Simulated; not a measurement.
MgSe (wurtzite)

```
MgSe
1.0
    4.17146     0.00000     0.00000
   -2.08573     3.61259     0.00000
    0.00000     0.00000     6.71601
Mg Se
2 2
Direct
  0.66667   0.33333   0.49784
  0.33333   0.66667   0.99784
  0.66667   0.33333   0.87716
  0.33333   0.66667   0.37716
```

All values below come from LDA (plane waves to 420 eV, PAW, scalar-relativistic). DFPT wavenumbers on a 8×8×4 k mesh, in cm⁻¹; i marks imaginary ones, q is in fractions of the reciprocal vectors of the cell shown, and the three acoustic modes at Γ are left out. The non-analytic (LO-TO) term is not included, so polar modes at Γ have their transverse values. MgSe was relaxed with its symmetry unable to fall. This structure of MgSe comes from the Materials Project and wasn't matched to a measured cell, so whether it has been observed is unchecked; the measured ambient cells at hand have space group No. 225.

Q: Does any mode at Γ, M = (0.5, 0.0, 0.0), A = (0.0, 0.0, 0.5), L = (0.5, 0.0, 0.5) come out imaginary?

A: No imaginary mode at these points (lowest 42 cm⁻¹ at A = (0.0, 0.0, 0.5)); other wave vectors were not tested.

Q: Predict the phonon wavenumbers at Γ, M = (0.5, 0.0, 0.0), A = (0.0, 0.0, 0.5), L = (0.5, 0.0, 0.5).

A: 
| q | wavenumbers (cm⁻¹) |
|---|---|
| Γ | 54 (×2), 163, 269, 277 (×2), 281 (×2), 297 |
| M = (0.5, 0.0, 0.0) | 51, 76, 81, 102, 146, 165, 270, 270, 273, 278, 297, 310 |
| A = (0.0, 0.0, 0.5) | 42 (×4), 110 (×2), 279 (×4), 320 (×2) |
| L = (0.5, 0.0, 0.5) | 63 (×2), 68 (×2), 166 (×2), 269 (×2), 274 (×2), 317 (×2) |
